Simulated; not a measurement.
LiCl (rock salt, space group No. 225) at seven volumes, plane-wave PAW PBEsol, scaled uniformly. One row is withheld.

```
V (Å³/atom)  P (GPa)  gap on the k-mesh (eV)
-----------  -------  ----------------------
14.770          4.08                    6.71
15.257          2.50                    6.68
15.743          1.15                    6.54
16.230          0.01                    6.35
16.717         -0.96                    6.18
17.204         -1.79                    6.02
17.691             ?                       ?
```

Fit the shown pressures and predict the withheld one.

P = (3/2)B₀(x^(7/2) − x^(5/2))[1 + (3/4)(B′ − 4)(x − 1)] with x = (V₀/V)^(2/3). Least squares on the six rows gives V₀ = 16.235 Å³/atom, B₀ = 35.0 GPa, B′ = 4.39. At V = 17.691, x = 0.9444 and P = -2.49 GPa. The run itself gave -2.50 GPa.

Do the same for the gap.

A parabola in y = ln(V/V₀) gives E_g = 6.37 + (-5.4)y + (-18)y² eV; at y = 0.0859 that is 5.78 eV. The run gave 5.87 eV, so one smooth curve does not hold; the edges may move to other bands or points.

Space group Fm-3m (rock salt). Symmetry was held in the PBEsol relaxation.

Potentials: the later of the program's two PAW sets.
